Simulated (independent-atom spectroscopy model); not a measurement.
X-ray reflectivity of V / Si

Model calculation of the specular X-ray reflectivity by Parratt recursion with Névot-Croce roughness and Henke factors; no beam divergence or background; θ is the grazing angle of incidence, not 2θ. Photon energy 10000 eV; layers from the top.

```
layer  density (g/cm³)  thickness (nm)  roughness of its top (nm)
    V             5.84            2.31                       0.33
   Si             2.33       substrate                       0.31
```

```tsv
θ (°)	log₁₀ R
0.1	-0.02
0.15	-0.05
0.2	-0.63
0.25	-1.07
0.3	-1.33
0.35	-1.53
0.4	-1.70
0.45	-1.85
0.5	-1.99
0.55	-2.12
0.6	-2.24
0.65	-2.37
0.7	-2.49
0.75	-2.61
0.8	-2.73
0.85	-2.86
0.9	-2.98
0.95	-3.11
1	-3.25
1.05	-3.39
1.1	-3.54
1.15	-3.69
1.2	-3.86
1.25	-4.04
1.3	-4.23
1.35	-4.44
1.4	-4.67
1.45	-4.91
1.5	-5.15
1.55	-5.34
1.6	-5.41
1.65	-5.37
1.7	-5.29
1.75	-5.21
1.8	-5.14
1.85	-5.09
1.9	-5.06
1.95	-5.05
2	-5.05
2.05	-5.06
```

The reflectivity stays below one half from 0.2° on. Away from its ends the grid shows 1 minimum deeper than 0.02 in log₁₀ R, and log₁₀ R is -5.1 at 2.05°.
